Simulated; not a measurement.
# Co$_{2}$Hg: settings compared

Run with:

```bash
dft run input.yaml --threads 1 --pin off --max-ram 2560MiB --backend cpu --events-out ev --progress --plain --runs-dir out
```

The input file (plane waves):

```yaml
crystal:
  lattice:
    - [0.0, 3.507736, 3.507736]
    - [3.507736, 0.0, 3.507736]
    - [3.507736, 3.507736, 0.0]
  atoms:
    - { symbol: Hg, position: [0.0, 0.0, 0.0] }
    - { symbol: Hg, position: [0.25, 0.25, 0.25] }
    - { symbol: Co, position: [0.625, 0.625, 0.625] }
    - { symbol: Co, position: [0.125, 0.625, 0.625] }
    - { symbol: Co, position: [0.625, 0.625, 0.125] }
    - { symbol: Co, position: [0.625, 0.125, 0.625] }
  symmetry: { tolerance: 0.0003 }
kpoints:
  mp_grid: { grid: [5, 5, 5], shift: [0, 0, 0] }
magnetization:
  spin_polarized: false
scf:
  occupations: { method: gaussian, width: 0.0337 }
hamiltonian:
  pseudopotentials: { kind: paw }
  xc: r2scan
basis:
  ecutwfc: 500
output:
  forces: true
  stress: true
  eigenvalues: true
```

Origin of the cell: a known structure type with other elements, at an estimated volume, so it need not be a known compound.

Output of this run (shortened):

```
Pseudopotentials: kind: paw
Pseudopotential: Hg, paw, valence charge 20, recommended cutoff 500 eV (meta_gga), Hg.paw
Pseudopotential: Co, paw, valence charge 17, recommended cutoff 500 eV (meta_gga), Co.paw
Functional definition: r2SCAN
  exchange = r2scan_x(k0 = k0, k1 = k1, a1 = a1)
  correlation = r2scan_c
Crystal: 6 atoms, lattice volume = 86.320 Å³
Basis set: ecut = 500 eV, 2133 PW (Γ), exchange–correlation on 160×160×160 points (64 copies of the dense FFT grid, shifted against one another)
Bands: 65, of which v1, the nominal top of the filled ones, is band 54 counted from 1 (53 counted from 0)
Symmetry: 48 space group operations
Space group: Fd-3m (ITA 227), of the structure as read, at distance tolerance 1.3e-3 Å
[… 7 lines left out …]
Initial density: superposition of atomic densities (neutral atoms: chi_scale 0, normalization atom), corrected by the library's trained network
Functional: x = r2scan, c = r2scan; τ floored in thin density (d = 2e-4 eV/Å³)
SCF iter   1: F=—  HF=-48176.748868 eV  Δρ=2.41e-2  dr2=2.84e-1  dr2_τ=1.59e-1
SCF iter   2: F=—  HF=-48176.911839 eV  Δρ=6.57e-3  dr2=1.38e-2  dr2_τ=3.52e-3  defer=44
SCF iter   3: F=—  HF=-48176.910846 eV  Δρ=8.27e-3  dr2=4.41e-2  dr2_τ=5.59e-4  defer=44
SCF iter   4: F=—  HF=-48176.905931 eV  Δρ=4.11e-3  dr2=6.24e-3  dr2_τ=1.11e-4  defer=44
SCF iter   5: F=—  HF=-48176.906648 eV  Δρ=1.94e-3  dr2=1.51e-3  dr2_τ=1.12e-4  defer=44
SCF iter   6: F=—  HF=-48176.906819 eV  Δρ=6.08e-4  dr2=2.08e-4  dr2_τ=3.87e-6  defer=44
SCF iter   7: F=—  HF=-48176.906810 eV  Δρ=3.18e-4  dr2=6.37e-5  dr2_τ=1.76e-6  defer=44
SCF iter   8: F=—  HF=-48176.906820 eV  Δρ=3.58e-5  dr2=1.15e-6  dr2_τ=4.81e-8  defer=44
SCF iter   9: F=-48176.906820 eV  HF=-48176.906820 eV  Δρ=6.44e-6  dr2=3.36e-8  dr2_τ=1.44e-9
SCF 1 converged in 9 iterations: F = -48176.906820 eV  dr2 = 3.36e-8
SCF converged after 9 iterations
Free energy (F): -48176.906820 eV
Harris-Foulkes:  -48176.906820 eV  (|F-HF|=4.90e-9)
Internal energy: -48176.894000 eV  (E = F + TS)
E sigma→0 (E₀):  -48176.900410 eV
Entropy (-TS):   -0.012820 eV (-2.137 meV/atom)
Fermi energy:    17.493651 eV
--- Per-component energies (eV) ---
  E_band       = -1811.549547
  E_kinetic    = 3020.111844
  E_local      = -16553.807732  (includes V_loc(G=0)·N_el)
  E_nonlocal   = 1992.267594
  E_hartree    = 7045.642145
  E_xc         = -1041.377474
  E_vxc        = -1490.354656  (∫ρ·V_xc dr)
  E_paw        = -26047.452143  (= ΣΔE_a)
  E_vpaw       = -2968.819701  (= ΣTr[D̂ρ^β])
  E_aug_tail   = 0.000880  (compensation charges beyond the density's cutoff)
  E_vtau       = 97.774659  (kinetic-family band-sum trace: ∫τ·v_τ [+ j·A + Jᵃ·Aᵃ] dr)
  E_ewald      = -16590.800435
  E_core_change = -1.478680  (= ΣΔE_core)
  E_smearing   = -0.012820  (= −TS)
  Σ components = -48176.906820   (vs F -48176.906820, Δ=0.00e0)
--- Forces (eV/Å), atoms counted from 1 ---
  atom   1  Hg     0.000000     0.000000    -0.000000
  atom   2  Hg    -0.000000    -0.000000     0.000000
  atom   3  Co     0.000000    -0.000000     0.000000
  atom   4  Co     0.000000     0.000000     0.000000
  atom   5  Co     0.000000    -0.000000    -0.000000
  atom   6  Co     0.000000    -0.000000    -0.000000
  max |Σ_I F_I| component: 2.31e-18 eV/Å
--- Stress (GPa, compression-positive) ---
      -12.790897      -0.000000       0.000000
       -0.000000     -12.790897       0.000000
        0.000000       0.000000     -12.790897
  P = ⅓ Tr σ = -12.7909 GPa (-127.909 kbar)
```

The same input was run again with these changes:

1. `scf.mixing.preconditioner` default → ldos
2. `basis.ecutrho_ratio` default → 4
3. `kpoints.mp_grid.grid` [5, 5, 5] → [2, 2, 2]; `accuracy` default → high
4. `scf.mixing` default → { algorithm: anderson, beta: 0.001, ndim: 1 }; `scf.max_iter` default → 60

```
 run        end  SCF iterations  P (GPa)  max force component (eV/Å)  moment (μB)  ΔE(σ→0) (meV/atom)
base  converged               9   -12.79                       0.000            –                   0
   1  converged               9   -12.79                       0.000            –                0.00
   2  converged               9   -12.79                       0.000            –                0.00
   3  converged              12   -13.50                       0.000            –              -33.74
   4  converged              37   -12.79                       0.000            –                0.00
```

Energies are compared only where functional, datasets, charge and starting cell are the same.

Not properties of the system: run 3 (too coarse or loose: `kpoints.mp_grid.grid` = [2, 2, 2]).

Caveats of the base run: no spin polarisation, so a magnetic state may lie lower; no spin-orbit coupling, though heavy elements are present; the k mesh is coarse if the cell is a metal.

The base run ran for 7.3 s on 1 thread of Intel(R) Xeon(R) Platinum 8488C (Sapphire Rapids), on a shared host, peak memory 0.79 GiB, from the program's own first density.
